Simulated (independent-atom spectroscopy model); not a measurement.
Calculated for a thin film: kinematic factor at the mean atomic weight, Rutherford cross section in the laboratory frame with L'Ecuyer screening, area = atoms × cross section. Energy loss, isotope splitting and nuclear resonances are left out, resolution is ideal, and atoms about as light as the ion give no peak. Conditions: 2 MeV ⁴He ions, scattering angle 160°.

Question: Which composition gives this spectrum?

| energy (keV) | relative intensity |
| --- | --- |
| 155 | 0.22 |
| 742 | 11.7 |
| 1514 | 17.3 |
| 1534 | 30.1 |
| 1760 | 100.0 |

In this model the signal per atom, relative to the largest, is 0.00162 for the peak at 155, 0.0220 for the peak at 742, 0.259 for the peak at 1514, 0.301 for the peak at 1534, 1.00 for the peak at 1760.

A. Li₄Fe₃Ni₃Sb₂O₁₆
B. Li₂Fe₂Ni₃SbO₁₆
C. Li₄Fe₃Ni₂Sb₃O₁₆
D. Li₄Fe₂Ni₃Sb₃O₁₆

Answer: D. Assignments: 155 Li, 742 O, 1514 Fe, 1534 Ni, 1760 Sb. Intensity over signal per atom gives Li 0.22/0.00162 ≈ 130, O 11.7/0.0220 ≈ 530, Fe 17.3/0.259 ≈ 67, Ni 30.1/0.301 ≈ 100, Sb 100.0/1.00 ≈ 100, in the ratio 4 : 16 : 2 : 3 : 3.
